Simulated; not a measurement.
# Computed properties of TaS2

TaS2:
```yaml
crystal:
  lattice:
    - [1.67049, 0.96446, 6.98518]
    - [-1.67049, 0.96446, 6.98518]
    - [0.00000, -1.92892, 6.98518]
  atoms:
    - { symbol: Ta, position: [0.16677, 0.16677, 0.16677] }
    - { symbol: S, position: [0.57469, 0.57469, 0.57469] }
    - { symbol: S, position: [0.42553, 0.42553, 0.42553] }
```

Space group R3m (No. 160); conventional cell a = 3.3410 Å, b = 3.3410 Å, c = 20.9555 Å, α = 90.00°, β = 90.00°, γ = 120.00°.

Method: PBE (plane waves, PAW). Structure relaxed to zero pressure with the same functional. Other levels are named where they apply.

**Cell and energy**

```json
{
 "volume_per_atom": "22.51 Å³",
 "density": "6.03 g/cm³",
 "Formation energy from the elements (no fitted shifts)": "-1.07 eV/atom"
}
```

**Electronic structure**

```json
{
 "electronic_character": "metallic (no gap)",
 "Density of states at the Fermi level": "0.81 states/eV per atom (mean over ±0.08 eV)"
}
```

The first step of the workflow began from a Materials Project structure, measured or hypothetical; the Crystallography Open Database copy checked does not list it. It is not the phase usual at ambient conditions (space group No. 164). Symmetry was held in the PBE relaxation; whether a distortion lowers the energy is not shown. No spin polarisation was allowed. A crystal of weakly bound layers computed without a dispersion correction: the cell and the soft elastic constants depend strongly on that. With an odd number of electrons in the cell and no spin polarisation, the count alone makes it a metal. The references are the lowest solids computed at this level, not always the standard phases. Spin–orbit coupling is left out wherever it is not named.

Potentials: the earlier of the program's two PAW sets.
